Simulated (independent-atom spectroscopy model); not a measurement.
Model calculation of the angle-resolved photoelectron peak ratio of a uniform film on a substrate, with effective attenuation lengths from TPP-2M inelastic mean free paths (nominal band gaps) corrected for elastic scattering by the single-scattering albedo, Dirac-Hartree-Slater cross sections, magic-angle geometry in the dipole approximation. Angles are from the surface normal. Film BN (2.09 g/cm³) on Si (2.33 g/cm³), photon energy 9251.7 eV, peaks N 1s (film) and Si 1s (substrate).

Attenuation lengths: 17.1 nm for the film peak in the film, 14.7 nm for the substrate peak in the film and 12.1 nm in the substrate.

Task: The model is R = R∞·[1 − exp(−d/(L_f cos θ))]/exp(−d/(L_s cos θ)), with L_f and L_s the lengths of the film and substrate peaks in the film, and R∞ = 0.07929 the ratio of the two bulk signals. How thick is the film?

| emission angle (°) | film/substrate ratio |
| --- | --- |
| 0 | 0.364 |
| 10 | 0.377 |
| 20 | 0.419 |
| 30 | 0.507 |
| 40 | 0.691 |
| 45 | 0.858 |
| 50 | 1.13 |
| 55 | 1.62 |

Result: d = 26 nm. At normal emission 1 − exp(−d/L_f) = 0.781 and exp(−d/L_s) = 0.170, which gives R ≈ 0.364.
